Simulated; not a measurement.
Values for one crystal, relaxed and computed with PBEsol (plane waves, PAW); other levels are named.

```yaml
volume_per_atom: 17.89 Å³
electronic_character: metallic (no gap)
Bulk modulus (Birch–Murnaghan fit): 174 GPa
debye_temperature_from_the_elastic_constants: 417 K
Elastic constants (relaxed ions, GPa): C11 = 341, C12 = 90.4, C44 = 106
hill_bulk_and_shear_moduli: 174 and 113 GPa
Density of states at the Fermi level: 0.77 states/eV per atom (mean over ±0.08 eV)
```

**Question.** Which compound is it?
A. BIr, CsCl type
B. GePt, CsCl type
C. BP, CsCl type
D. TeMo, CsCl type

**Answer.** D, TeMo, CsCl type

Space group Pm-3m (CsCl type). The start of the workflow was typed in or built on a structure type; neither database checked (COD, Materials Project) lists it. Its standing as an ambient phase is unchecked. Symmetry was held in the PBEsol relaxation; of distortions, only those at the zone centre were tested. No spin polarisation was allowed. Its formation energy is positive at this level, so the cell may be metastable or incomplete. As this level gives no gap, shear constants depend on the k-mesh and smearing (Fermi–Dirac, 0.1 eV here). Spin–orbit coupling is left out wherever it is not named.

Potentials: the earlier of the program's two PAW sets. The files were generated under PBE; for other functionals the program regenerates the frozen cores, and for LDA and PBEsol the local potential too.
